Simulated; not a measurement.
With the unnamed program at the PBEsol level (PAW), B in the diamond structure (Fd-3m) relaxes to a = 4.031 Å. B has 4 nearest neighbours from 1.75 Å (tetrahedral).

Electronic character: metallic (no gap).

An equation-of-state fit gives a bulk modulus of 183 GPa. The relaxed-ion elastic constants in GPa are C11 = 113, C12 = 218, C44 = -72.9. The highest mode at Γ lies at 574 cm⁻¹.

The start of the workflow was typed in or built on a structure type; neither database checked (COD, Materials Project) lists it. It is not the phase usual at ambient conditions (space group No. 166). Symmetry was held in the PBEsol relaxation. At this level the phase is mechanically unstable. As this level gives no gap, shear constants depend on the k-mesh and smearing (Fermi–Dirac, 0.1 eV here). As this level gives no gap, phonon frequencies hold no LO–TO term and depend on the k-mesh and smearing (Fermi–Dirac, 0.1 eV here).

Potentials: the earlier of the program's two PAW sets. The files were generated under PBE; for other functionals the program regenerates the frozen cores, and for LDA and PBEsol the local potential too.
